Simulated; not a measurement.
An input:

Input:
```yaml
crystal:
  lattice:
    - [-1.724324, 1.724324, 5.837713]
    - [1.724324, -1.724324, 5.837713]
    - [1.724324, 1.724324, -5.837713]
  atoms:
    - { symbol: Ta, position: [0.5, 0.5, 0.0] }
    - { symbol: Ta, position: [0.25, 0.75, 0.5] }
    - { symbol: As, position: [0.916, 0.916, 0.0] }
    - { symbol: As, position: [0.666, 0.166, 0.5] }
kpoints:
  mp_grid: { grid: [10, 10, 10] }
basis: { xc_grid: 2 }
hamiltonian:
  xc: pbe
  pseudopotentials: { kind: paw }
scf:
  occupations: { method: gaussian, width: 0.05 }
relax:
  f_tol: 0.02
  max_steps: 150
  cell: {}
output: { eigenvalues: true }
```

### Question
How many symmetry operations and irreducible k-points will the run report?

### Answer
8 operations, 102 of 1000 k-points.

### Question
With a cutoff of 420 eV, how many plane waves at Γ?

### Answer
1371.

It took around 120 core-seconds (rough) on shared server cores.

Space group I4_1md. The PBE relaxation kept the symmetry of its start. The run is not spin-polarised. Spin–orbit coupling is left out wherever it is not named.

Potentials: the later of the program's two PAW sets.

The program is a plane-wave DFT code.
